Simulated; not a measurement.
**Data sheet: MoPt (DFT)**

MoPt:
```
MoPt
1.0
    0.00000     2.60820     2.60820
    2.60820     0.00000     2.60820
    2.60820     2.60820     0.00000
Pt Mo
1 1
Direct
  0.00000   0.00000   0.00000
  0.50000   0.50000   0.50000
```

Space group Fm-3m (No. 225), rock salt; conventional cell a = b = c = 5.216 Å, α = β = γ = 90.00°.

Method: DFT-r²SCAN with PAW potentials. Structure relaxed to zero pressure with the same functional. Other levels are named where they apply.

Cell and energy:

- Volume per atom = 17.74 Å³
- Density = 13.62 g/cm³
- Formation energy from the elements (no fitted shifts) = 70 kJ/mol-atom

Electronic structure:

- Electronic character: metallic (no gap)
- Density of states at the Fermi level: 1.7 states/eV per atom (mean over ±0.08 eV)
- Gap with spin–orbit coupling: none (metallic)

Mechanics:

Bulk modulus (Birch–Murnaghan fit): 213 GPa
Pressure derivative B′: 4.6
Elastic constants (relaxed ions, GPa): C11 = 256, C12 = 191, C44 = 9.9
Mechanical stability: stable (all eigenvalues of C positive)
Hill bulk and shear moduli: 213 and 16.4 GPa
Young's modulus: 47.9 GPa
Poisson's ratio: 0.46
Debye temperature from the elastic constants: 143 K

Charges:

- Bader charges = Pt -1.14, Mo +1.14 e

The start of the workflow was typed in or built on a structure type; neither database checked (COD, Materials Project) lists it. Its standing as an ambient phase is unchecked. The r²SCAN relaxation kept the symmetry of its start; whether a distortion lowers the energy is not shown. No spin polarisation was allowed. The volume moved by 16 % from the start of the relaxation. Its formation energy is positive at this level, so this hypothetical rock-salt cell is unstable against separation into the elements. As this level gives no gap, shear constants depend on the k-mesh and smearing (Fermi–Dirac, 0.1 eV here). The references are fcc Pt and bcc Mo at the same level. Spin–orbit coupling is left out wherever it is not named.

Potentials: the earlier of the program's two PAW sets. The files were generated under PBE; for other functionals the program regenerates the frozen cores, and for LDA and PBEsol the local potential too.
